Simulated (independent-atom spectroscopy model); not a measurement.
# Angle-resolved photoemission from 2.2 nm HfN on GaN

Simulated: angle-resolved photoelectron peak ratio of a uniform film on a substrate, with effective attenuation lengths from TPP-2M inelastic mean free paths (nominal band gaps) corrected for elastic scattering by the single-scattering albedo, Dirac-Hartree-Slater cross sections, magic-angle geometry in the dipole approximation. Angles are from the surface normal. Film HfN (13.64 g/cm³) on GaN (6.15 g/cm³), photon energy 1253.6 eV, peaks Hf 4d5/2 (film) and Ga 3p3/2 (substrate).

Attenuation lengths: 1.24 nm for the film peak in the film, 1.34 nm for the substrate peak in the film and 1.76 nm in the substrate.

The ratio is R = R∞·[1 − exp(−d/(L_f cos θ))]/exp(−d/(L_s cos θ)), with L_f and L_s the first two lengths and R∞ = 2.626 the ratio of the bulk signals, which holds the third.

```
emission angle (°)  film/substrate ratio
                 0                  11.3
                10                  11.6
                20                  12.8
                30                  15.2
                40                  20.2
                45                  24.6
                50                  31.6
                55                  43.8
```
